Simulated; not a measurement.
A starting guess for BAs:

```xyz
2
Lattice="2.9789 0.0000 0.0000 -1.4895 2.5798 0.0000 0.0000 0.0000 2.9073" Properties=species:S:1:pos:R:3 pbc="T T T"
B      0.0000     0.0000     0.0000
As     1.4895     0.8599     1.4536
```

### Question
What pressure does PBE in a plane-wave PAW code find here?

### Answer
19.9 GPa.

### Question
Cell and atoms are relaxed under the start's symmetry. What changes?

### Answer
The volume grows by 14.5 % and the energy changes by -99 meV/atom; space group P-6m2. Structure at the end of this first relaxation, on a coarse k-mesh:
```xyz
2
Lattice="3.1775 0.0000 0.0000 -1.5888 2.7518 0.0000 0.0000 0.0000 2.9246" Properties=species:S:1:pos:R:3 pbc="T T T"
B      0.0000     0.0000     0.0000
As     1.5888     0.9173     1.4623
```

A made-up cell: these elements were put on the sites of a structure type; neither database checked (COD, Materials Project) lists it. It is not the phase usual at ambient conditions (space group No. 216). The PBE relaxation kept the symmetry of its start; whether a distortion lowers the energy is not shown.

Potentials: the later of the program's two PAW sets.
